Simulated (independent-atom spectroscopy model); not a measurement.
Simulated without chemical shifts from Dirac-Slater cross sections, dipole angular factors and TPP-2M paths; analyser transmission is flat. The TPP-2M gap parameter is set to 0, which shortens the paths if the solid is an insulator. Listed are full shells bound by more than 14 eV, with kinetic energy above 150 eV and area above 1 % of the strongest (a doublet is listed only if both partners pass the cuts on binding and kinetic energy, and then whole if its stronger partner passes 1 %); Auger lines and the 2s levels of N, O and F are left out, and shallow levels are bands in real solids. Conditions: photon energy 1253.6 eV, 54.7° between source and analyser; density 8.317 g/cm³.

**Question.** Which composition gives this spectrum?

| binding energy (eV) | relative intensity |
| --- | --- |
| 30.8 | 7.3 |
| 32.6 | 3.8 |
| 40.4 | 17.7 |
| 41.9 | 12.3 |
| 56.4 | 3.6 |
| 103.3 | 21.8 |
| 169.4 | 6.0 |
| 202.3 | 48.9 |
| 205.0 | 33.6 |
| 360.6 | 41.8 |
| 376.1 | 20.9 |
| 466.6 | 14.8 |
| 573.0 | 100.0 |
| 583.4 | 68.1 |
| 820.8 | 35.0 |
| 870.8 | 15.0 |
| 1006.0 | 8.3 |

In this model the signal per atom, relative to the largest, is 0.391 for the peak at 202.3, 1.00 for the peak at 573.0.

A. NbTe₂
B. Nb₃Te₄
C. Nb₂Te₃
D. Nb₅Te₄

**Answer.** D. Assignments: 30.8 Nb 4p3/2, 32.6 Nb 4p1/2, 40.4 Te 4d5/2, 41.9 Te 4d3/2, 56.4 Nb 4s, 103.3 Te 4p, 169.4 Te 4s, 202.3 Nb 3d5/2, 205.0 Nb 3d3/2, 360.6 Nb 3p3/2, 376.1 Nb 3p1/2, 466.6 Nb 3s, 573.0 Te 3d5/2, 583.4 Te 3d3/2, 820.8 Te 3p3/2, 870.8 Te 3p1/2, 1006.0 Te 3s. Intensity over signal per atom gives Nb 48.9/0.391 ≈ 120, Te 100.0/1.00 ≈ 100, in the ratio 5 : 4.
